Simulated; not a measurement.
EuF₂:
```
EuF2
1.0
    0.00000     2.90360     2.90360
    2.90360     0.00000     2.90360
    2.90360     2.90360     0.00000
Eu F
1 2
Direct
  0.00000   0.00000   0.00000
  0.25000   0.25000   0.25000
  0.75000   0.75000   0.75000
```
The run is spin-polarised, in the one order tried: ferromagnetic.

This is the r²SCAN-relaxed structure.

Question: All from r²SCAN in a plane-wave PAW code, unless another level is named. Estimate the Bader charges.

Answer: Eu +1.70, F -0.85 e.

Space group Fm-3m (fluorite). The workflow started from an entry of the Crystallography Open Database (COD). Whether it is the stable phase at ambient conditions was not checked. The cell was relaxed with r²SCAN under the symmetry of its start; whether a distortion lowers the energy is not shown. Spin order of the final state: ferromagnetic, the only order run, not a proven ground state. The cell computed holds one magnetic atom, so no antiferromagnetic order was within reach. Caveat: open 4f shells can settle in a state that is not the lowest. Other orbital occupations within this spin state were not tried. No Hubbard U is applied. Spin–orbit coupling is left out wherever it is not named.

Potentials: the later of the program's two PAW sets.
